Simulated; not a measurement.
Relaxed candidate structures of TiSe₂:

A. P4₂/mnm (No. 136), tP6, rutile type; a = b = 6.1532 Å, c = 3.4630 Å, α = β = γ = 90.00°; Ti 2a (0.000, 0.000, 0.000); Se 4g (0.202, 0.202, 0.500); non-magnetic

B. Pnma (No. 62), oP12, AFLOW prototype A2B_oP12_62_2c_c (C23, as in PbCl2); a = 7.064 Å, b = 3.580 Å, c = 8.420 Å, α = β = γ = 90.00°; Se 4c (0.029, 0.250, 0.350); Se 4c (0.132, 0.250, 0.911); Ti 4c (0.244, 0.750, 0.114); non-magnetic

C. P6₃mc (No. 186), hP6; a = 3.4669 Å, b = 3.4669 Å, c = 12.3630 Å, α = 90.00°, β = 90.00°, γ = 120.00°; Se 2b (0.333, 0.667, 0.041); Se 2a (0.000, 0.000, 0.292); Ti 2b (0.667, 0.333, 0.166); non-magnetic

D. Fm-3m (No. 225), cF12; a = b = c = 6.2477 Å, α = β = γ = 90.00°; Ti 4a (0.000, 0.000, 0.000); Se 8c (0.250, 0.250, 0.250); ferromagnetic

### Question
Order them by energy per atom (lowest first) at the level PBEsol (plane waves to 420 eV, PAW, scalar-relativistic).

### Answer
C (reference, the lowest among the structures calculated here), A (+0.13 eV/atom), B (+0.22 eV/atom), D (+0.39 eV/atom)

 1 generated cell of layers, chains or molecules, poorly bound without dispersion, is left out. Each run could gain symmetry but not lose that of its start, so entries can be saddle points. Known forms of TiSe2 include space group No. 164. That form is not among the structures calculated here. All of these are generated cells (placed on structure types, drawn at random, substituted or restacked) that were not matched to a known phase here. Each structure is listed in the lowest spin state found for it. Static energies at zero pressure. The runs use different k-meshes, so differences are rounded accordingly. Spin states reached: non-magnetic, ferromagnetic; non-magnetic ones ran without spin or lost their moments; spin orders were not searched systematically. Without a van der Waals term the distances between weakly bound units are poorly fixed.
